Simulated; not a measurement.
HgO:
Space group Pnma (No. 62); a = 6.5815 Å, b = 5.3861 Å, c = 3.4769 Å, α = β = γ = 90.00°

```tsv
atom	site	symmetry	x	y	z
Hg	4c	.m.	0.3855	0.2500	0.2502
O	4c	.m.	0.1362	0.2500	0.9148
```

Relaxed at zero pressure with the unnamed program at the LDA level (PAW).

**Question.** The volume is raised by 3 % and shape and atoms relax at that volume. What pressure results, and how do the axes share the change?

**Answer.** -1.3 GPa; a 0.1 %, b 1.6 %, c 1.3 %; the energy rises by 2 meV/atom.

**Question.** Give the new structure.

**Answer.** 
Space group Pnma (No. 62); a = 6.5854 Å, b = 5.4735 Å, c = 3.5219 Å, α = β = γ = 90.00°

```tsv
atom	site	symmetry	x	y	z
Hg	4c	.m.	0.3850	0.2500	0.2520
O	4c	.m.	0.1362	0.2500	0.9216
```

The phase is kept; no other phase was compared at this pressure.

The first step of the workflow began from a Materials Project structure, measured or hypothetical; the Crystallography Open Database files this formula in space group No. 62, but the cells were not matched. Its standing as an ambient phase is unchecked. The cell was relaxed with LDA under the symmetry of its start; its stability against distortions is not shown here. A crystal of weakly bound chains computed without a dispersion correction: the cell and the soft elastic constants depend strongly on that. Scalar-relativistic: spin–orbit coupling is off unless named, which matters more the heavier the elements.

Potentials: the later of the program's two PAW sets.
